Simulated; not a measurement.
An input:

Input:
```yaml
crystal:
  lattice:
    - [0.0, 4.9963302263, 4.9963302263]
    - [4.9963302263, 0.0, 4.9963302263]
    - [4.9963302263, 4.9963302263, 0.0]
  atoms:
    - { symbol: In, position: [0.625, 0.625, 0.625] }
    - { symbol: In, position: [0.125, 0.625, 0.625] }
    - { symbol: In, position: [0.625, 0.625, 0.125] }
    - { symbol: In, position: [0.625, 0.125, 0.625] }
    - { symbol: Pt, position: [0.125, 0.125, 0.625] }
    - { symbol: Pt, position: [0.125, 0.625, 0.125] }
    - { symbol: Pt, position: [0.125, 0.125, 0.125] }
    - { symbol: Pt, position: [0.625, 0.125, 0.125] }
    - { symbol: O, position: [0.75, 0.75, 0.75] }
    - { symbol: O, position: [0.5, 0.5, 0.5] }
    - { symbol: O, position: [0.2175806712, 0.7824193288, 0.7824193288] }
    - { symbol: O, position: [0.0324193288, 0.4675806712, 0.0324193288] }
    - { symbol: O, position: [0.7824193288, 0.2175806712, 0.2175806712] }
    - { symbol: O, position: [0.4675806712, 0.0324193288, 0.4675806712] }
    - { symbol: O, position: [0.7824193288, 0.2175806712, 0.7824193288] }
    - { symbol: O, position: [0.0324193288, 0.0324193288, 0.4675806712] }
    - { symbol: O, position: [0.2175806712, 0.7824193288, 0.2175806712] }
    - { symbol: O, position: [0.4675806712, 0.4675806712, 0.0324193288] }
    - { symbol: O, position: [0.7824193288, 0.7824193288, 0.2175806712] }
    - { symbol: O, position: [0.4675806712, 0.0324193288, 0.0324193288] }
    - { symbol: O, position: [0.2175806712, 0.2175806712, 0.7824193288] }
    - { symbol: O, position: [0.0324193288, 0.4675806712, 0.4675806712] }
kpoints:
  mp_grid: { grid: [5, 5, 5] }
hamiltonian:
  xc: r2scan
  pseudopotentials: { kind: paw }
scf:
  occupations: { method: gaussian, width: 0.01 }
relax:
  f_tol: 0.01
  max_steps: 60
  cell: { stress_tol: 0.03 }
output: { eigenvalues: true }
```

**Question.** How many symmetry operations and irreducible k-points will the run report?

**Answer.** 48 operations, 10 of 125 k-points.

**Question.** With a cutoff of 500 eV, how many plane waves at Γ?

**Answer.** 6303.

It took around 90 core-seconds (rough) on shared server cores.

Space group Fd-3m. The first step of the workflow began from a Materials Project structure, measured or hypothetical; the Crystallography Open Database copy checked does not list it. Whether it is the stable phase at ambient conditions was not checked. Symmetry was held in the r²SCAN relaxation; its stability against distortions is not shown here. The run is not spin-polarised. Spin–orbit coupling is left out wherever it is not named.

Potentials: the later of the program's two PAW sets.

The program is a plane-wave DFT code.
